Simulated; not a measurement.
MgO:
```cif
data_Mg2O2
_chemical_formula_sum 'Mg2 O2'
_space_group_name_H-M_alt 'P63mc'
_space_group_IT_number 186
_space_group_name_Hall 'P 6c -2c'
_cell_length_a 3.29028
_cell_length_b 3.29028
_cell_length_c 5.03784
_cell_angle_alpha 90.000
_cell_angle_beta 90.000
_cell_angle_gamma 120.000
loop_
_atom_site_label
_atom_site_type_symbol
_atom_site_symmetry_multiplicity
_atom_site_Wyckoff_symbol
_atom_site_fract_x
_atom_site_fract_y
_atom_site_fract_z
_atom_site_occupancy
Mg1 Mg 2 b 0.33333 0.66667 0.00494 1
O1 O 2 b 0.33333 0.66667 0.39966 1
```

Relaxed at zero pressure with r²SCAN in a plane-wave PAW code.

### Question
The volume is raised by 3 % and shape and atoms relax at that volume. What pressure results, and how do the axes share the change?

### Answer
-3.3 GPa; a 0.6 %, b 0.6 %, c 1.8 %; the energy rises by 4 meV/atom.

### Question
The gap sampled on the k-mesh is 4.22 eV before. And after?

### Answer
4.10 eV.

### Question
Give the new structure.

### Answer

Space group P6₃mc (No. 186); a = b = 3.3091 Å, c = 5.1300 Å, α = β = 90.00°, γ = 120.00°

| atom | site | symmetry | x | y | z |
|---|---|---|---|---|---|
| Mg | 2b | 3m. | 0.3333 | 0.6667 | 0.0070 |
| O | 2b | 3m. | 0.3333 | 0.6667 | 0.3976 |

The phase is kept; no other phase was compared at this pressure.

Space group P6_3mc (wurtzite). The workflow started from a Materials Project entry (that database holds measured and hypothetical structures alike); the Crystallography Open Database copy checked does not list it. It is not the phase usual at ambient conditions (space group No. 225). The r²SCAN relaxation kept the symmetry of its start; whether a distortion lowers the energy is not shown.

Potentials: the earlier of the program's two PAW sets. The files were generated under PBE; for other functionals the program regenerates the frozen cores, and for LDA and PBEsol the local potential too.
